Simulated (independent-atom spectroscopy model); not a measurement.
**X-ray reflectivity of C / Al₂O₃**

Simulated: specular X-ray reflectivity by Parratt recursion with Névot-Croce roughness and Henke factors; no beam divergence or background; θ is the grazing angle of incidence, not 2θ. Photon energy 10000 eV; layers from the top.

```
layer  density (g/cm³)  thickness (nm)  roughness of its top (nm)
    C             1.92            2.78                       0.18
Al₂O₃             3.95       substrate                       0.22
```

```csv
θ (°),log₁₀ R
0.1,0.00
0.15,0.00
0.2,-0.01
0.25,-0.77
0.3,-1.47
0.35,-1.97
0.4,-2.39
0.45,-2.80
0.5,-3.24
0.55,-3.73
0.6,-4.38
0.65,-5.50
0.7,-5.07
0.75,-4.54
0.8,-4.29
0.85,-4.15
0.9,-4.08
0.95,-4.04
1,-4.03
1.05,-4.04
1.1,-4.06
1.15,-4.10
1.2,-4.15
1.25,-4.21
1.3,-4.28
1.35,-4.37
1.4,-4.46
1.45,-4.57
1.5,-4.69
1.55,-4.83
1.6,-4.98
1.65,-5.16
1.7,-5.37
1.75,-5.63
1.8,-5.97
1.85,-6.45
1.9,-7.38
1.95,-7.50
2,-6.64
2.05,-6.26
2.1,-6.04
2.15,-5.89
2.2,-5.79
2.25,-5.72
2.3,-5.68
2.35,-5.66
2.4,-5.65
2.45,-5.66
2.5,-5.69
2.55,-5.73
2.6,-5.78
2.65,-5.84
2.7,-5.92
2.75,-6.01
2.8,-6.12
2.85,-6.24
2.9,-6.39
2.95,-6.56
3,-6.77
3.05,-7.04
```

The reflectivity stays below one half from 0.25° on. Away from its ends the grid shows 2 minima deeper than 0.02 in log₁₀ R, and log₁₀ R is -7.0 at 3.05°.
